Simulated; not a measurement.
Zr2Si:
```
CELL_PARAMETERS angstrom
     -3.31194     3.31194     2.65727
      3.31194    -3.31194     2.65727
      3.31194     3.31194    -2.65727
ATOMIC_POSITIONS crystal
  Zr 0.65806 0.15806 0.81613
  Zr 0.34194 0.84194 0.18387
  Zr 0.15806 0.34194 0.50000
  Zr 0.84194 0.65806 0.50000
  Si 0.25000 0.25000 0.00000
  Si 0.75000 0.75000 0.00000
```

Relaxed with PBE. Special points in fractions of this cell's reciprocal vectors: Γ (0.000, 0.000, 0.000); X (0.000, 0.000, 0.500); M (-0.500, 0.500, 0.500); Z (0.411, 0.411, -0.411); Z0 (-0.411, 0.589, 0.411); P (0.250, 0.250, 0.250); N (0.000, 0.500, 0.000).

Task: List the band energies nearest the Fermi level at these points for the unnamed program at the PBE level (PAW).

Result: In eV from the Fermi level; about four levels below and three above (degenerate sets whole), none deeper than 8.9 eV; points with the same levels are listed once.

```json
[
 {"k": "Γ", "below": "-1.09 -1.09 -0.96 -0.50", "above": "1.56 1.68 1.77"},
 {"k": "X", "below": "-1.23 -1.01 -0.55 -0.17", "above": "1.05 1.16 1.34"},
 {"k": "M", "below": "-1.99 -1.99 -1.48 -0.81 -0.42", "above": "0.20 0.25 0.32 0.32"},
 {"k": "Z", "below": "-1.60 -0.82 -0.28 -0.13", "above": "0.43 0.43 0.64"},
 {"k": "P", "below": "-0.69 -0.69 -0.56 -0.56", "above": "0.21 0.21 1.97 1.97"},
 {"k": "N", "below": "-0.68 -0.68 -0.53 -0.53", "above": "0.31 0.31 1.67 1.67"}
]
```

Space group I4/mcm. The first step of the workflow began from a Materials Project structure, measured or hypothetical; the Crystallography Open Database files this formula in space group No. 140, but the cells were not matched. Whether it is the stable phase at ambient conditions was not checked. The cell was relaxed with PBE under the symmetry of its start; whether a distortion lowers the energy is not shown. The run is not spin-polarised. Spin–orbit coupling is left out wherever it is not named.

Potentials: the later of the program's two PAW sets.
